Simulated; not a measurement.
Mn2I3: balancing the decomposition

Computed with an electronic-structure code, DFT PBE, scalar-relativistic, plane waves, PAW. Settings: cutoff 420 eV, Γ-centred meshes spaced at most about 0.3 Å⁻¹, and about 0.25 Å⁻¹ or finer for metals (2π included), Gaussian smearing. Spin is collinear.

Formation energies are uncorrected and refer to the elements' standard structures at the same level.

Temperature and zero-point effects are left out. Weakly bound directions are ill-defined at this level, which has no dispersion term (MnI2 P-3m1). These runs have no spin–orbit coupling, which can matter for I. No Hubbard U is applied to the 3d shell of Mn. The reference form of I is held partly by dispersion forces, which this level lacks. Another magnetic order may lie lower.

A trial structure of Mn2I3 (reached from: random cell; relaxed: space group I4/mmm (No. 139), a = 6.007 Å, c = 10.752 Å) has a formation energy of 0.181 eV/atom. At its composition the lowest mixture among the elements and 1 reference phase computed alike (others may be missing) consists of these:

```tsv
phase	source	ΔE_f (eV/atom)
Mn (solid)	element	0.000
MnI2 (P-3m1)	COD	-0.431
```

Problem. Write the balanced decomposition and find its energy per atom, per formula unit and per mole of formula units.

Solution. Balancing Mn and I gives 2 Mn2I3 → Mn + 3 MnI2. The left side holds 10 atoms, and the products take 1/10 (Mn) and 9/10 (MnI2) of them. The mixture therefore lies at 1/10 × (0.000) + 9/10 × (-0.431) = -0.388 eV/atom. The reaction energy is -0.388 − (0.181) = -0.569 eV/atom. Times 5 atoms that is -2.845 eV per Mn2I3, and times 96.485 it is -274 kJ per mole of Mn2I3. Decomposition is downhill, so the trial structure is unstable against this mixture.
